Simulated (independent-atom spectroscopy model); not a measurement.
**X-ray fluorescence of SmGaPd**

Material: SmGaPd, density 8.886 g/cm³ (from a DFT-relaxed cell). Calculated with the Sherman equation for a thick sample under monochromatic light: primary fluorescence only, ideal detector. Only a fixed set of main lines is modelled (Kα, Kβ; from Sc Lℓ, Lη, Lα, Lβ1-4,6,15, Lγ1-3; from Gd Mα and Mβ, which are rough), and Siegbahn partners within 80 eV are merged at their weighted mean. Lines under 1 keV or 0.3 % are left out.

Conditions: 8.048 keV photons, incidence 30°, take-off 60° from the surface.

| energy (keV) | assignment | relative intensity | depth (μm) |
| --- | --- | --- | --- |
| 2.838 | Pd Lα1,2 | 7.4 | 0.65 |
| 2.990 | Pd Lβ1 | 3.3 | 0.71 |
| 3.062 | Pd Lβ3,4 | 1.0 | 0.73 |
| 3.172 | Pd Lβ2,15 | 0.72 | 0.78 |
| 4.993 | Sm Lℓ | 3.5 | 1.1 |
| 5.589 | Sm Lη | 1.4 | 1.2 |
| 5.633 | Sm Lα1,2 | 100.0 | 1.2 |
| 6.196 | Sm Lβ4 | 6.1 | 1.3 |
| 6.206 | Sm Lβ1 | 60.8 | 1.3 |
| 6.317 | Sm Lβ3 | 9.0 | 1.4 |
| 6.370 | Sm Lβ6 | 1.1 | 1.4 |
| 6.587 | Sm Lβ2,15 | 19.2 | 1.4 |
| 7.183 | Sm Lγ1 | 10.0 | 1.3 |
| 7.482 | Sm Lγ2,3 | 3.3 | 1.2 |

The depth is the 1/e sampling depth of each line in this geometry.

No peak is listed for Ga: its lines are not excited, lie outside the range or fall under the cut.
